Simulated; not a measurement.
## Hf: stiffness from a series of strains

```yaml
crystal:
  lattice:
    - [-1.80500, 1.80500, 1.80500]
    - [1.80500, -1.80500, 1.80500]
    - [1.80500, 1.80500, -1.80500]
  atoms:
    - { symbol: Hf, position: [0.00000, 0.00000, 0.00000] }
```

The geometry is COD entry 1522789, unchecked; take it as a test cell.

Spin–orbit coupling is left out, though it moves levels of the heavy atoms by tenths of an eV or more.

Level of theory: DFT, PBEsol, all-electron LAPW, scalar-relativistic.

Numerical set-up: a Γ-centred 16×16×16 k mesh, Fermi–Dirac smearing of 0.08 eV, basis error target 1 meV/atom, no spin polarisation.

The strain is applied along the Cartesian axes of the cell as listed (the other components stay zero). Fractional coordinates are held (clamped ions).

σ is the change of stress from the unstrained cell, whose pressure is -8.89 GPa (positive in compression); in σ tension is positive, so slopes are stress–strain coefficients at that pressure. In a metal the k mesh adds noise.

Only quantities that a quadratic follows smoothly over the whole series are listed; rougher ones are left out.

```csv
εzz,σzz (GPa),σxx (GPa)
-0.0200,-0.97,-1.90
0.0000,0.00,0.00
0.0100,0.43,0.87
0.0200,0.82,1.69
```

Problem. Fit the series and read off the stiffness at zero strain.

Solution. Least-squares fits y = p0 + p1 x + p2 x² to the rows give σzz (GPa): p1 = 44.8, p2 = -190; σxx (GPa): p1 = 89.7, p2 = -260. So C11 = 45 GPa and C12 = 90 GPa, which gives B = (C11 + 2 C12)/3 = 75 GPa.

Problem. One run, at εzz = -0.0100, is withheld. Predict its row.

Solution. The fits give -0.47, -0.92; the run gave -0.47, -0.92.

Time and hardware: 5 timed runs behind this needed 22 to 31 s of wall time each (median 30 s), on one thread of Arm Neoverse V2. Launch command: `dft run input.yaml --threads 1 --pin off --max-ram 3072MiB --backend cpu --events-out ev --progress --plain --runs-dir out`. The hosts were shared, and the program was a development build.
